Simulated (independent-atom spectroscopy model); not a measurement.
**X-ray reflectivity of Sc / Si₃N₄ / Ta / BaTiO₃ / Al₂O₃**

Model calculation of the specular X-ray reflectivity by Parratt recursion with Névot-Croce roughness and Henke factors; no beam divergence or background; θ is the grazing angle of incidence, not 2θ. Photon energy 8047.8 eV; layers from the top.

```csv
layer,density (g/cm³),thickness (nm),roughness of its top (nm)
Sc,2.55,50.5,0.72
Si₃N₄,2.89,22.6,0.59
Ta,16.29,8.98,0.51
BaTiO₃,5.47,4.52,0.73
Al₂O₃,3.95,substrate,0.33
```

(θ (°), log₁₀ R): (0.060, -0.02), (0.070, -0.02), (0.080, -0.02), (0.090, -0.03), (0.100, -0.03), (0.110, -0.04), (0.120, -0.04), (0.130, -0.05), (0.140, -0.05), (0.150, -0.06), (0.160, -0.07), (0.170, -0.08), (0.180, -0.09), (0.190, -0.10), (0.200, -0.12), (0.210, -0.16), (0.220, -0.24), (0.230, -0.47), (0.240, -0.56), (0.250, -0.57), (0.260, -2.61), (0.270, -0.56), (0.280, -0.54), (0.290, -1.33), (0.300, -0.63), (0.310, -0.49), (0.320, -0.74), (0.330, -0.86), (0.340, -0.52), (0.350, -0.44), (0.360, -0.55), (0.370, -0.68), (0.380, -0.54), (0.390, -0.43), (0.400, -0.46), (0.410, -0.59), (0.420, -0.61), (0.430, -0.50), (0.440, -0.47), (0.450, -0.53), (0.460, -0.62), (0.470, -0.61), (0.480, -0.54), (0.490, -0.53), (0.500, -0.60), (0.510, -0.72), (0.520, -0.74), (0.530, -0.70), (0.540, -0.72), (0.550, -0.84), (0.560, -1.00), (0.570, -1.06), (0.580, -1.02), (0.590, -1.05), (0.600, -1.19), (0.610, -1.41), (0.620, -1.54), (0.630, -1.51), (0.640, -1.52), (0.650, -1.67)

The reflectivity stays below one half from 0.23° on. Away from its ends the grid shows 9 minima deeper than 0.02 in log₁₀ R, and log₁₀ R is -1.7 at 0.65°.
